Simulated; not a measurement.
# Data sheet: HfN (DFT)

HfN:
```
HfN
1.0
    4.38234     0.00000     0.00000
    0.00000     4.38234     0.00000
    0.00000     0.00000     4.38234
Hf N
3 3
Direct
  0.00000   0.50000   0.50000
  0.50000   0.00000   0.50000
  0.50000   0.50000   0.00000
  0.50000   0.00000   0.00000
  0.00000   0.50000   0.00000
  0.00000   0.00000   0.50000
```

Space group Pm-3m (No. 221); conventional cell a = b = c = 4.382 Å, α = β = γ = 90.00°.

Method: DFT-PBEsol with PAW potentials. Structure relaxed to zero pressure with the same functional. Other levels are named where they apply.

### Cell and energy

```json
{
 "volume_per_atom": "14.03 Å³",
 "density": "11.39 g/cm³",
 "Formation energy from the elements (no fitted shifts)": "-0.81 eV/atom"
}
```

### Electronic structure

```json
{
 "electronic_character": "metallic (no gap)",
 "Density of states at the Fermi level": "0.76 states/eV per atom (mean over ±0.08 eV)",
 "Gap with spin–orbit coupling": "none (metallic)"
}
```

### Mechanics

```json
{
 "Bulk modulus (Birch–Murnaghan fit)": "203 GPa",
 "Pressure derivative B′": "4.0",
 "Elastic constants (relaxed ions, GPa)": "C11 = 386, C12 = 112, C44 = 61.5",
 "mechanical_stability": "stable (all eigenvalues of C positive)",
 "hill_bulk_and_shear_moduli": "203 and 85.3 GPa",
 "Young's modulus": "224 GPa",
 "Poisson's ratio": "0.32",
 "debye_temperature_from_the_elastic_constants": "378 K"
}
```

### Phonons

```json
{
 "highest_zone_centre_frequency": "485 cm^-1",
 "zone_centre_stability": "no imaginary mode at Γ"
}
```

The start of the workflow was typed in or built on a structure type; neither database checked (COD, Materials Project) lists it. It is not the phase usual at ambient conditions (space group No. 225). Symmetry was held in the PBEsol relaxation. No spin polarisation was allowed. With an odd number of electrons in the cell and no spin polarisation, the count alone makes it a metal. As this level gives no gap, shear constants depend on the k-mesh and smearing (Fermi–Dirac, 0.1 eV here). As this level gives no gap, phonon frequencies hold no LO–TO term and depend on the k-mesh and smearing (Fermi–Dirac, 0.1 eV here). The references are the lowest solids computed at this level, not always the standard phases (solids in place of the gases). Spin–orbit coupling is left out wherever it is not named.

Potentials: the earlier of the program's two PAW sets. The files were generated under PBE; for other functionals the program regenerates the frozen cores, and for LDA and PBEsol the local potential too.
